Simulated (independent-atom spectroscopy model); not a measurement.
Calculated for a thin film: kinematic factor at the mean atomic weight, Rutherford cross section in the laboratory frame with L'Ecuyer screening, area = atoms × cross section. Energy loss, isotope splitting and nuclear resonances are left out, resolution is ideal, and atoms about as light as the ion give no peak. Conditions: 2.3 MeV ⁴He ions, scattering angle 150°.

Problem. Every element of the compound shows at least one peak. Which elements are present, and in what ratio?

```tsv
energy (keV)	relative intensity
885	4.0
1035	15.6
1784	100.0
```

In this model the signal per atom, relative to the largest, is 0.0793 for the peak at 885, 0.104 for the peak at 1035, 1.00 for the peak at 1784.

Solution. Co₂OF₃. Assignments: 885 O, 1035 F, 1784 Co. Intensity over signal per atom gives O 4.0/0.0793 ≈ 50, F 15.6/0.104 ≈ 150, Co 100.0/1.00 ≈ 100, in the ratio 1 : 3 : 2.
